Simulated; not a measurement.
# Ba2PCl: input and output

Input file of the program:

```yaml
crystal:
  lattice:
    - [2.301584, 3.986457, 0.0]
    - [-2.301584, 3.986457, 0.0]
    - [-2.301584, 1.328816, 7.524505]
  atoms:
    - { symbol: P, position: [0.5, 0.0, 0.5] }
    - { symbol: Cl, position: [0.0, 0.0, 0.0] }
    - { symbol: Ba, position: [0.245, 0.51, 0.735] }
    - { symbol: Ba, position: [0.755, 0.49, 0.265] }
  symmetry: { tolerance: 0.0003 }
kpoints:
  mp_grid: { grid: [7, 7, 7], shift: [0, 0, 0] }
  band_path:
    path:
      - [0.0, 0.0, 0.0]
      - [0.0, 0.0, 0.5]
      - [0.31254188, -0.31254188, 0.18745812]
      - [0.31254188, -0.37491625, -0.18745812]
      - [0.5, 0.0, 0.0]
      - [0.0, 0.0, 0.0]
      - [0.34372906, -0.34372906, -0.34372906]
      - [0.31254188, -0.34372906, 0.0]
      - [0.0, -0.5, 0.0]
      - [0.0, 0.0, 0.0]
    npoints: 6
magnetization:
  spin_polarized: false
scf:
  occupations: { method: fermi_dirac }
  lower_state_search: "off"
  max_iter: 200
hamiltonian:
  pseudopotentials: { kind: paw }
  xc: r2scan
basis:
  ecutwfc: 500
  fft_grid_basis: typed
output:
  forces: true
  stress: true
  eigenvalues: true
  bader: true
  populations: true
  elf: true
  write_potential: true
  volumetric_format: npy
  dos:
    e_range: [-12, 8]
    de: 0.05
    projected: { site_lists: { Ba: [Ba], Cl: [Cl], P: [P] } }
checkpoint:
  read: saved_state
```

The saved state is an earlier solution for the same cell, perhaps on another mesh. 

Output (shortened):

```
SCF iter   1: F=-13779.4257 eV  Δρ=3.77e-4  dr2=3.08e-5  dr2_τ=1.77e-4
SCF iter   2: F=-13779.4257 eV  Δρ=2.00e-4  dr2=7.99e-6  dr2_τ=3.20e-5
SCF iter   3: F=-13779.4258 eV  Δρ=7.85e-5  dr2=1.64e-6  dr2_τ=4.69e-6
SCF iter   4: F=-13779.4258 eV  Δρ=4.77e-6  dr2=2.77e-8  dr2_τ=8.87e-9
Free energy (F): -13779.4258 eV
Harris-Foulkes:  -13779.4258 eV  (|F-HF|=2.67e-9)
Internal energy: -13779.4248 eV  (E = F + TS)
E sigma→0 (E₀):  -13779.4253 eV
Entropy (-TS):   -0.0009 eV (-0.229 meV/atom)
Fermi energy:    7.2488 eV
--- Per-component energies (eV) ---
  E_band       = -141.7191
  E_kinetic    = 568.6684
  E_local      = -904.6171  (includes V_loc(G=0)·N_el)
  E_nonlocal   = 173.1969
  E_hartree    = 283.5344
  E_xc         = -478.2404
  E_vxc        = -496.6463  (∫ρ·V_xc dr)
  E_paw        = -11745.5382  (= ΣΔE_a)
  E_vpaw       = -73.7533  (= ΣTr[D̂ρ^β])
  E_aug_tail   = 0.0000  (compensation charges beyond the density's cutoff)
  E_vtau       = 24.3666  (kinetic-family band-sum trace: ∫τ·v_τ [+ j·A + Jᵃ·Aᵃ] dr)
  E_ewald      = -1676.3425
  E_core_change = -0.0864  (= ΣΔE_core)
  E_smearing   = -0.0009  (= −TS)
--- Stress (GPa, compression-positive) ---
        0.7865       0.0000       0.0000
        0.0000       0.7865       0.0000
        0.0000       0.0000      -0.5070
  P = ⅓ Tr σ = 0.3553 GPa (3.553 kbar)
--- Löwdin populations: 4 sites ---
  site symbol       q [e]
     0      P      6.8110
     1     Cl      7.7323
     2     Ba      8.4049
     3     Ba      8.4049
  spilling = 0.0202 (of n_electrons = 32.0000)
--- Bader charges: 4 sites ---
  site symbol  charge [e]  shift [e]
     0      P     -1.8899     0.0000
     1     Cl     -0.8722     0.0000
     2     Ba      1.3810     0.0000
     3     Ba      1.3810     0.0000
```

Absolute energies hang on the potentials; compare differences alone.

Origin: a database entry at a rescaled volume.

Run time: the run behind this (4 atoms in its input) took 29 s of wall time on one thread (processor not recorded). The program was a development build.
